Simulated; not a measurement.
This run works on a generated trial structure, not on a known crystal.

Input and command of a plane-wave DFT calculation:

```yaml
crystal:
  lattice:
    - [4.45980862, 0.0, 0.0]
    - [0.0, 4.45980862, 0.0]
    - [0.0, 0.0, 4.49083621]
  atoms:
    - { symbol: Ta, position: [0.5, 0.0, 0.50219013] }
    - { symbol: Ta, position: [0.0, 0.5, 0.50219013] }
    - { symbol: Ta, position: [0.0, 0.0, 0.82438782] }
    - { symbol: Si, position: [0.5, 0.0, 0.94398749] }
    - { symbol: Si, position: [0.0, 0.5, 0.94398749] }
basis:
  ecutwfc: 420
kpoints:
  mp_grid: { grid: [4, 4, 4] }
hamiltonian:
  xc: pbe
scf:
  occupations: { method: gaussian, width: 0.2 }
  lower_state_search: "off"
output:
  forces: true
  stress: true
  eigenvalues: true
relax:
  adjacent_minimum: "off"
  f_tol: 0.08
  max_steps: 16
  cell: { stress_tol: 0.8 }
```

```bash
dft run input.yaml --threads 1 --pin off --max-ram 2560MiB --backend cpu --events-out ev --progress --plain --runs-dir out
```

Processor: Intel(R) Xeon(R) Processor @ 2.50GHz (Skylake/Cascade Lake), 1 thread, on a host shared with other jobs.

Q: Estimate time, memory and problem size.

A: About 86 s, peak memory 0.38 GiB. It solves 29 bands at 18 k points (after reduction by symmetry) with about 2067 plane waves (on the last cell), in 52 SCF iterations over 8 ionic steps.
